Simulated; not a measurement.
Phonons of a relaxed structure of Zr by density-functional perturbation theory (low response-accuracy setting, no LO–TO term) at Γ and zone-boundary points with q components 0 or ½ of the primitive reciprocal vectors. Method: PBE (plane waves to 420 eV, PAW, scalar-relativistic). Γ-centred k-mesh 18×18×10, Fermi–Dirac smearing 0.05 eV. The values are rounded to 5 cm⁻¹; in metals and narrow-gap cells they move by 10 % and more with mesh and smearing.

```xyz
2
Lattice="3.2316 0.0000 0.0000 -1.6158 2.7986 0.0000 0.0000 0.0000 5.1736" Properties=species:S:1:pos:R:3 pbc="T T T"
Zr     0.0000     1.8658     3.8802
Zr     1.6158     0.9329     1.2934
```

Space group P6₃/mmc (No. 194), hcp (Mg type).

Problem. Are there soft modes? Where, and how strong?

Solution. No instability shows at these points (nothing beyond 15i cm⁻¹, the threshold used here). Other wavevectors were not sampled, so this does not prove stability.

Problem. Give the phonon wavenumbers.

Solution. 
| q | wavenumbers (cm⁻¹; i marks imaginary) |
|---|---|
| Γ | 0 (×3), 75 (×2), 145 |
| M (½, 0, 0) | 75 (×2), 150, 155, 175 (×2) |
| A (0, 0, ½) | 50 (×4), 135 (×2) |
| L (½, 0, ½) | 120 (×2), 125 (×2), 185 (×2) |

No spin polarisation in the result.
